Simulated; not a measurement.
**Question.** Name crystals whose computed values (DFT-PBE with PAW potentials) fall in these windows: gap (eV) 0.29 to 0.39; B₀ by P(V) fit (GPa) 110 to 140; electron conductivity mass (mₑ) 0.61 to 0.82.

**Answer.** 

| crystal | gap (eV) | B₀ by P(V) fit (GPa) | electron conductivity mass (mₑ) |
|---|---|---|---|
| Sb2Os, Pnnm (Os on 2a, Sb on 4g) | 0.35 | 125 | 0.73 |
Others may fit too.

Standing as an ambient phase not checked: Sb2Os, Pnnm (Os on 2a, Sb on 4g). The cell was relaxed under the symmetry of its start. Rows with no word on spin ran without spin polarisation. Scalar-relativistic: spin–orbit coupling is off unless named, which matters more the heavier the elements.

Potentials: the later of the program's two PAW sets.
